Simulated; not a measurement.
HfSiO4:
```
CELL_PARAMETERS angstrom
     -3.29168     3.29168     2.98348
      3.29168    -3.29168     2.98348
      3.29168     3.29168    -2.98348
ATOMIC_POSITIONS crystal
  Hf 0.00000 0.00000 0.00000
  Hf 0.75000 0.25000 0.50000
  Si 0.25000 0.75000 0.50000
  Si 0.50000 0.50000 0.00000
  O  0.13331 0.31810 0.81522
  O  0.06810 0.75288 0.68478
  O  0.50288 0.31810 0.18478
  O  0.06810 0.38331 0.31522
  O  0.61669 0.93190 0.68478
  O  0.68190 0.86669 0.18478
  O  0.24712 0.93190 0.31522
  O  0.68190 0.49712 0.81522
```

Relaxed with PBEsol.

Q: Decompose the optical modes at the zone centre into irreducible representations, and say which are infrared and Raman allowed.

A: Point group 4/mmm: Γ_opt = 2A1g + A1u + A2g + 3A2u + 4B1g + B1u + B2g + 2B2u + 5Eg + 4Eu. Infrared: A2u, Eu. Raman: A1g, B1g, B2g, Eg.

Q: Assign frequencies (DFPT, the unnamed program at the PBEsol level (PAW); without the LO–TO term).

A: B1u 135, B1g 154, Eg 161, Eg 205, Eu 243, A2g 244, B2g 253, A2u 289, Eg 340, Eu 371, B1g 390, A1u 392, Eu 409, A1g 431, Eg 522, B2u 554, A2u 578, B1g 618, Eu 859, Eg 914, B2u 927, A1g 958, A2u 971, B1g 1007 cm⁻¹.

Subscripts of B labels follow the axes of the standard setting.

Space group I4_1/amd. The cell was relaxed with PBEsol under the symmetry of its start; phonons on a q-mesh show no instability. The run is not spin-polarised. Spin–orbit coupling is left out wherever it is not named.

Potentials: the earlier of the program's two PAW sets. The files were generated under PBE; for other functionals the program regenerates the frozen cores, and for LDA and PBEsol the local potential too.
